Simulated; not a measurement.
Theory: DFT PBE, scalar-relativistic, plane waves, PAW.

Settings: cutoff 420 eV, Γ-centred mesh 15×15×15 on the computed 4-atom cell, Gaussian smearing of 0.10 eV; no spin polarisation.

Structure with the computed forces (eV/Å) in the last three columns:

```xyz
4
Lattice="1.5758 0.9098 9.3515 -1.5758 0.9098 9.3515 0.0000 -1.8196 9.3515" Properties=species:S:1:pos:R:3:forces:R:3 pbc="T T T" pressure_GPa=-10.50
Al    0.0000    0.0000   10.3058    0.0000    0.0000    2.0470
Al    0.0000    0.0000   17.7488    0.0000    0.0000   -2.0470
Nb    0.0000    0.0000   24.5483    0.0000    0.0000    0.8110
Nb    0.0000    0.0000    3.5063    0.0000    0.0000   -0.8110
```

Stress tensor (GPa, compression positive):

```
-13.16   0.00   0.00
  0.00 -13.16   0.00
  0.00   0.00  -5.18
```

Run time: the PBE single point behind this (4 atoms in its input) took 50 s on one thread (processor not recorded). The program was a development build.
